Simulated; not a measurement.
C (diamond, Fd-3m) at seven volumes, plane-wave PAW PBE, scaled uniformly. One row is withheld.

```
V (Å³/atom)  P (GPa)  gap on the k-mesh (eV)
-----------  -------  ----------------------
5.183          48.54                    4.35
5.353          30.01                    4.28
5.524          13.95                    4.21
5.695           0.01                    4.14
5.866              ?                       ?
6.037         -22.61                    4.02
6.208         -31.73                    3.96
```

**Question.** Fit the shown pressures and predict the withheld one.

**Answer.** Third-order Birch–Murnaghan: P = (3/2)B₀(x^(7/2) − x^(5/2))[1 + (3/4)(B′ − 4)(x − 1)] with x = (V₀/V)^(2/3). Least squares on the six rows gives V₀ = 5.695 Å³/atom, B₀ = 432.2 GPa, B′ = 3.74. At V = 5.866, x = 0.9805 and P = -12.10 GPa. The run itself gave -12.10 GPa.

**Question.** Do the same for the gap.

**Answer.** A parabola in y = ln(V/V₀) gives E_g = 4.14 + (-2.2)y + (1)y² eV; at y = 0.0296 that is 4.08 eV. The run gave 4.08 eV.

Symmetry was held in the PBE relaxation.

Potentials: the earlier of the program's two PAW sets.
